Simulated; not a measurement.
A starting guess for MgS:

```
CELL_PARAMETERS angstrom
      3.98186     0.00000     0.00000
     -1.99093     3.44839     0.00000
      0.00000     0.00000     6.52137
ATOMIC_POSITIONS crystal
  Mg 0.66667 0.33333 0.00000
  Mg 0.33333 0.66667 0.50000
  S  0.66667 0.33333 0.62520
  S  0.33333 0.66667 0.12520
```

Task: What pressure and largest force component does plane-wave PAW PBEsol find here?

Result: 0.5 GPa and 0.05 eV/Å.

Task: Cell and atoms are relaxed under the start's symmetry. What changes?

Result: The volume grows by 0.8 % and the energy changes by -2 meV/atom; space group P6_3mc. Structure at the end of this first relaxation, on a coarse k-mesh:
```
CELL_PARAMETERS angstrom
      4.02601     0.00000     0.00000
     -2.01301     3.48663     0.00000
      0.00000     0.00000     6.42801
ATOMIC_POSITIONS crystal
  Mg 0.66667 0.33333 0.00328
  Mg 0.33333 0.66667 0.50328
  S  0.66667 0.33333 0.62192
  S  0.33333 0.66667 0.12192
```

A made-up cell: these elements were put on the sites of a structure type; the Crystallography Open Database copy checked does not list it. COD files the formula under space group No. 225, so this cell is another polymorph or a model. Its standing as an ambient phase is unchecked. Symmetry was held in the PBEsol relaxation; its stability against distortions is not shown here.

Potentials: the later of the program's two PAW sets.
